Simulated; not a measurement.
Relaxed-ion elastic tensor of CaCu5 in space group P6/mmm (No. 191; Ca on 1a, Cu on 2c, Cu on 3g) in GPa (Voigt order), PBE in a plane-wave PAW code; density 6.46 g/cm³, 15.33 Å³ per atom.

```json
[
 {"": "1", "1": "133", "2": "59.8", "3": "66.3", "4": "0.0", "5": "0.0", "6": "0.0"},
 {"": "2", "1": "59.8", "2": "133", "3": "66.3", "4": "0.0", "5": "0.0", "6": "0.0"},
 {"": "3", "1": "66.3", "2": "66.3", "3": "176", "4": "0.0", "5": "0.0", "6": "0.0"},
 {"": "4", "1": "0.0", "2": "0.0", "3": "0.0", "4": "43.3", "5": "0.0", "6": "0.0"},
 {"": "5", "1": "0.0", "2": "0.0", "3": "0.0", "4": "0.0", "5": "43.3", "6": "0.0"},
 {"": "6", "1": "0.0", "2": "0.0", "3": "0.0", "4": "0.0", "5": "0.0", "6": "36.6"}
]
```

Task: Is the crystal mechanically stable?

Result: Yes: the smallest eigenvalue of C is 36.6 GPa.

Task: Work out the Voigt, Reuss and Hill averages.

Result: K_V = 91.8, K_R = 89.9, K_H = 90.9; G_V = 41.3, G_R = 40.7, G_H = 41.0 GPa.

Task: Give Young's modulus, Poisson's ratio, Pugh's ratio and the universal anisotropy index.

Result: E = 9KG/(3K + G) = 107 GPa; ν = 0.30; K/G = 2.22 (ductile by the Pugh limit of 1.75); A_U = 5G_V/G_R + K_V/K_R − 6 = 0.09.

Task: Estimate the sound speeds and the Debye temperature.

Result: v_l = √((K + 4G/3)/ρ) = 4750 m/s, v_t = √(G/ρ) = 2520 m/s, mean 2810 m/s; Θ = (h/k)(3n/4πV)^(1/3) v_m = 337 K.

Task: Solve the Christoffel equation for the three sound speeds along x, y, z.

Result: Eigenvalues of C_ijkl n_j n_l equal ρv². In km/s, slowest first: x 2.38, 2.59, 4.54; y 2.38, 2.59, 4.54; z 2.59, 2.59, 5.21.

Task: How much does each axis shrink under pressure?

Result: Linear compressibilities β_i = Σ_j S_ij (j = 1 to 3): x 4.4, y 4.4, z 2.4 per TPa.

The workflow started from a Materials Project entry (that database holds measured and hypothetical structures alike); the Crystallography Open Database copy checked does not list it. Whether it is the stable phase at ambient conditions was not checked. The PBE relaxation kept the symmetry of its start; of distortions, only those at the zone centre were tested. No spin polarisation was allowed. As this level gives no gap, shear constants depend on the k-mesh and smearing (Fermi–Dirac, 0.1 eV here). On the denser mesh and wider smearing of the elastic run this cell carries a stress of 0.4 GPa.

Potentials: the later of the program's two PAW sets.
